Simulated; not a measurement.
An unnamed-code run. Input:

Unnamed-code input:
```yaml
crystal:
  lattice:
    - [2.8840011845, 0.0, 0.0]
    - [-1.4420005923, 2.4976182903, 0.0]
    - [0.0, 0.0, 9.42]
  atoms:
    - { symbol: Au, position: [0.6666666667, 0.3333333333, 0.75] }
    - { symbol: Au, position: [0.0, 0.0, 0.0] }
    - { symbol: Au, position: [0.3333333333, 0.6666666667, 0.25] }
    - { symbol: Au, position: [0.0, 0.0, 0.5] }
kpoints:
  mp_grid: { grid: [13, 13, 4] }
hamiltonian:
  xc: r2scan
  pseudopotentials: { paw: { folder: ./paw }, kind: paw }
scf:
  occupations: { method: gaussian, width: 0.1 }
relax:
  f_tol: 0.02
  max_steps: 150
  cell: {}
output: { eigenvalues: true }
```

Output (shortened):

```
Relaxation: its limit of steps is 150 (relax.max_steps)
Pseudopotentials: kind: paw
Pseudopotential: Au, paw, valence charge 19
Functional definition: r2SCAN
Crystal: 4 atoms, lattice volume = 67.854 Å³
Basis set: ecut = 500 eV, 1679 PW (Γ), exchange–correlation on 96×96×288 points (64 copies of the dense FFT grid, shifted against one another)
Bands: 46, of which v1, the nominal top of the filled ones, is band 38 counted from 1 (37 counted from 0)
Symmetry: 24 space group operations
Space group: P63/mmc (ITA 194), of the structure as read, at distance tolerance 4.1e-5 Å
k-points: 63 of 676
PAW frozen core: Au, regenerated for the run's functional
Initial density: superposition of atomic densities (chi_scale 0.1, normalization cell)
Initial wavefunctions: pseudopotential atomic-orbital guess
Eigensolver: davidson
Functional: x = r2scan, c = r2scan; τ floored in thin density (d = 2e-4 eV/Å³)
all-band conjugate gradients solve this SCF's bands
SCF 1 converged in 8 iterations: F = -52660.501986 eV  dr2 = 2.97e-8
relax step   1: F+E_penalty+E_count = -52660.50198567 eV  Δ(F+E_penalty+E_count) = +0.000e0 eV  max|allowed force component| = 3.932e-17 eV/Å  Δτ_max = 0.0000 Å  P = +5.667 GPa  Ω = 67.854 Å³  (8 SCF iters, dr2 threshold 1.00e-7 eV, accepted)
density extrapolation: transplant  |δρ|_rms = 2.829e-2 e/Å³  SAD shift = 1.514e-1 e/Å³
Crystal: 4 atoms, lattice volume = 74.661 Å³
Basis set: ecut = 500 eV, 1933 PW (Γ), exchange–correlation on 96×96×288 points (64 copies of the dense FFT grid, shifted against one another)
Initial density: handed on by an earlier stage of this run
Initial wavefunctions: those handed on with the density
SCF 2 converged in 8 iterations: F = -52660.431733 eV  dr2 = 3.15e-8
relax step   2: F+E_penalty+E_count = -52660.43173256 eV  Δ(F+E_penalty+E_count) = +7.025e-2 eV  max|allowed force component| = 6.129e-17 eV/Å  Δτ_max = 0.0000 Å  P = -7.908 GPa  Ω = 74.661 Å³  energy of the carried Pulay correction = -2.569e-3 eV  (8 SCF …
density extrapolation: transplant  |δρ|_rms = 2.475e-2 e/Å³  SAD shift = 8.974e-2 e/Å³
Crystal: 4 atoms, lattice volume = 70.434 Å³
Basis set: ecut = 500 eV, 1775 PW (Γ), exchange–correlation on 96×96×288 points (64 copies of the dense FFT grid, shifted against one another)
SCF 3 converged in 10 iterations: F = -52660.549679 eV  dr2 = 1.28e-11
relax step   3: F+E_penalty+E_count = -52660.54967924 eV  Δ(F+E_penalty+E_count) = -4.769e-2 eV  max|allowed force component| = 4.395e-17 eV/Å  Δτ_max = 0.0000 Å  P = -0.547 GPa  Ω = 70.434 Å³  energy of the carried Pulay correction = -1.005e-3 eV  (10 SCF iters, accepted)
density extrapolation: transplant  |δρ|_rms = 2.689e-2 e/Å³  SAD shift = 6.771e-3 e/Å³
Crystal: 4 atoms, lattice volume = 70.283 Å³
Basis set: ecut = 500 eV, 1763 PW (Γ), exchange–correlation on 96×96×288 points (64 copies of the dense FFT grid, shifted against one another)
SCF 4 converged in 4 iterations: F = -52660.551264 eV  dr2 = 8.80e-8
relax step   4: F+E_penalty+E_count = -52660.55126375 eV  Δ(F+E_penalty+E_count) = -1.585e-3 eV  max|allowed force component| = 5.551e-17 eV/Å  Δτ_max = 0.0000 Å  P = -0.210 GPa  Ω = 70.283 Å³  energy of the carried Pulay correction = -9.490e-4 eV  (4 SCF …
density extrapolation: transplant  |δρ|_rms = 2.699e-2 e/Å³  SAD shift = 9.445e-3 e/Å³
Crystal: 4 atoms, lattice volume = 70.207 Å³
SCF 5 converged in 4 iterations: F = -52660.552029 eV  dr2 = 4.27e-8
relax step   5: F+E_penalty+E_count = -52660.55202909 eV  Δ(F+E_penalty+E_count) = -7.653e-4 eV  max|allowed force component| = 5.031e-17 eV/Å  Δτ_max = 0.0000 Å  P = -0.007 GPa  Ω = 70.207 Å³  energy of the carried Pulay correction = -9.217e-4 eV  (4 SCF …
Crystal: 4 atoms, lattice volume = 70.207 Å³
Initial wavefunctions: pseudopotential atomic-orbital guess (no wavefunctions were taken with the density)
SCF 6 converged in 8 iterations: F = -52660.553143 eV  dr2 = 2.85e-11
relax step   6: F+E_penalty+E_count = -52660.55314341 eV  Δ(F+E_penalty+E_count) = -1.114e-3 eV  max|allowed force component| = 3.932e-17 eV/Å  Δτ_max = 0.0000 Å  P = +0.009 GPa  Ω = 70.207 Å³  stress off target by 1.02e-2 GPa  SCF on the basis re-selected at …
SCF converged after 8 iterations
Free energy (F): -52660.553143 eV
Harris-Foulkes:  -52660.553143 eV  (|F-HF|=2.91e-11)
Internal energy: -52660.548293 eV  (E = F + TS)
E sigma→0 (E₀):  -52660.550718 eV
Entropy (-TS):   -0.004851 eV (-1.213 meV/atom)
Fermi energy:    19.648558 eV
--- Per-component energies (eV) ---
  E_band       = -962.359622
  E_kinetic    = 2314.608823
  E_local      = -7002.714842  (includes V_loc(G=0)·N_el)
  E_nonlocal   = 399.162819
  E_hartree    = 3028.176542
  E_xc         = -821.996580
  E_vxc        = -1162.267880  (∫ρ·V_xc dr)
  E_paw        = -39023.921648  (= ΣΔE_a)
  E_vpaw       = -1647.568143  (= ΣTr[D̂ρ^β])
  E_aug_tail   = 0.000392  (compensation charges beyond the density's cutoff)
  E_vtau       = 80.066482  (kinetic-family band-sum trace: ∫τ·v_τ [+ j·A + Jᵃ·Aᵃ] dr)
  E_ewald      = -11553.158007
  E_core_change = -0.705792  (= ΣΔE_core)
  E_smearing   = -0.004851  (= −TS)
  E_closure    =  0.000000  (closes the sum)
  Σ components = -52660.553143   (vs F -52660.553143, Δ=0.00e0)
--- Forces (eV/Å), atoms counted from 1 ---
  atom   1  Au     0.00000000     0.00000000     0.00000000
  atom   2  Au     0.00000000     0.00000000     0.00000000
  atom   3  Au     0.00000000     0.00000000     0.00000000
  atom   4  Au     0.00000000     0.00000000     0.00000000
  max |Σ_I F_I| component: 9.25e-18 eV/Å
--- Stress (GPa, compression-positive) ---
        0.010225       0.000000       0.000000
        0.000000       0.010225       0.000000
        0.000000       0.000000       0.006424
  P = ⅓ Tr σ = 0.0090 GPa (0.090 kbar)
  The stress holds the Pulay correction. Without it, at fixed plane waves, as pw.x and ABINIT print it: P = -0.0525 GPa
  The stress includes an estimate of the error left by incomplete SCF convergence (largest component -0.0002 GPa).
--- Band table (eV; the first three rows and the last of 63) ---
  k-point 0: bands = ["-88.0163", "-88.0140", "-88.0059", "-88.0037", "-38.8834", "-38.7923", "-38.7858", "-38.7259", "-38.7259", "-38.7161", "-38.7161", "-38.7076", "-38.7076", "-38.6978", "-38.6978", "-38.6936", "9.8445", "11.5291", "11.5353", "12.1984", …
  k-point 1: bands = ["-88.0160", "-88.0144", "-88.0055", "-88.0039", "-38.8763", "-38.8254", "-38.7526", "-38.7250", "-38.7250", "-38.7185", "-38.7185", "-38.7052", "-38.7052", "-38.7009", "-38.6987", "-38.6987", "9.9752", "10.9175", "11.9745", "12.1961", …
  k-point 2: bands = ["-88.0153", "-88.0153", "-88.0047", "-88.0047", "-38.8560", "-38.8560", "-38.7223", "-38.7223", "-38.7223", "-38.7223", "-38.7216", "-38.7216", "-38.7014", "-38.7014", "-38.7014", "-38.7014", "10.3521", "10.3521", "12.1567", "12.1567", …
  k-point 62: bands = ["-88.0044", "-88.0044", "-87.9962", "-87.9962", "-38.8673", "-38.8673", "-38.8569", "-38.8569", "-38.8316", "-38.8316", "-38.8182", "-38.8182", "-38.7557", "-38.7557", "-38.7439", "-38.7439", "13.4329", "13.4329", "13.6892", "13.6892", …
  band table: 46 of 46 bands, residual norms ≤ 1.0e-3 eV
--- Relaxed structure (5 steps of the walk, 4 accepted, 1 SCFs on fresh bases) ---
  F+E_penalty+E_count = -52660.55314341 eV   max|allowed force component| = 3.932e-17 eV/Å   (the final SCF, on the basis selected at the relaxed cell)
to start a new deck from the relaxed geometry:
  cell:  # Å, volume = 70.2071 Å³
    - [2.8901479553074156, 2.8929068705671014e-11, 1.7301640395357804e-18]
    - [-1.4450739776787611, 2.50294154997741, -8.650820197828876e-19]
    - [5.6512269620730155e-18, 0.0, 9.705333194012475]
  atoms:
    - { symbol: Au, position: [0.6666666666666667, 0.3333333333333333, 0.75] }
    - { symbol: Au, position: [0.0, 0.0, 0.0] }
    - { symbol: Au, position: [0.3333333333333333, 0.6666666666666666, 0.25000000000000006] }
    - { symbol: Au, position: [0.0, 0.0, 0.5000000000000001] }
```

Cost: roughly 100 core-seconds on shared cores.

Space group P6_3/mmc (dhcp (α-La type)). The start of the workflow was typed in or built on a structure type; the Crystallography Open Database files this formula in space group No. 194, but the cells were not matched. It is not the phase usual at ambient conditions (space group No. 225). The cell was relaxed with r²SCAN under the symmetry of its start; whether a distortion lowers the energy is not shown. Scalar-relativistic: spin–orbit coupling is off unless named, which matters more the heavier the elements.

Potentials: the earlier of the program's two PAW sets. The files were generated under PBE; for other functionals the program regenerates the frozen cores, and for LDA and PBEsol the local potential too.

The unnamed code is a plane-wave DFT program.
